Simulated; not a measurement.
FrCl (CsCl-type structure)

Computed with an electronic-structure code (plane waves, PAW, 600 eV cutoff): PBEsol, scalar-relativistic, no spin polarisation, 8×8×8 k-mesh, Gaussian smearing of 0.05 eV; PAW files: the program's generated set soft_2.

```
Fr Cl
1.0
     4.25544    0.00000    0.00000
     0.00000    4.25544    0.00000
     0.00000    0.00000    4.25544
Fr Cl
1 1
Cartesian
  0.0000 0.0000 0.0000
  2.1277 2.1277 2.1277
```

The cell came from substitution into a structure type; no database entry of this phase was matched, which doesn't show that none exists.

At this volume the pressure is -1.1 GPa; it isn't quite the equilibrium of this level of theory.

The cell has space group Pm-3m (read at 0.01 Å). In it the stress is -1.13, -1.13, -1.13, 0.00, 0.00, 0.00 GPa and the largest force component 0.000 eV/Å. Each change below starts from this cell, without further relaxation. Stress is in GPa, positive in compression, in the order xx, yy, zz, yz, xz, xy; energies are counted from the cell above.

Task: What happens when atom 1 (Fr) is moved by 0.12 Å along z?

Result: The energy changes by 3.4 meV per cell, and the force on it along the shift is -0.058 eV/Å (−F/u = 0.48 eV/Å²). Stress: -1.06, -1.06, -1.07, 0.00, 0.00, 0.00.
| atom | Fx (eV/Å) | Fy | Fz |
| --- | --- | --- | --- |
| Fr1 | 0.000 | 0.000 | -0.058 |
| Cl2 | 0.000 | 0.000 | 0.058 |
In a harmonic crystal the energy would rise by −½F·u = ½ × 0.48 × 0.12² eV = 3.5 meV, which matches.

Task: What stress follows from an engineering strain of 3 % in yy, atoms carried along?

Result: -1.21, -1.93, -1.21, 0.00, 0.00, 0.00 GPa; the energy changes by 22.2 meV per cell. The gap on the mesh goes from 4.23 eV to 4.10 eV.
The change of the stress over the strain gives a clamped-atom stiffness of about 27 GPa for this component, a secant value that lies under the elastic constant in tension and over it in compression, by several per cent for each per cent of strain.
In a harmonic crystal the energy would rise by V(½Cε² − σ₀ε), with σ₀ the stress of the unstrained cell, = 22.1 meV, which matches.

Kohn–Sham gaps of semilocal functionals lie under measured ones, often by a third or more. These numbers lack spin–orbit coupling.

Run times: 3 timed runs behind this (PBEsol single point; inputs of 2 atoms) took 3.8 to 6.1 s of wall time each, on 4 threads (processor not recorded). The program was a development build.
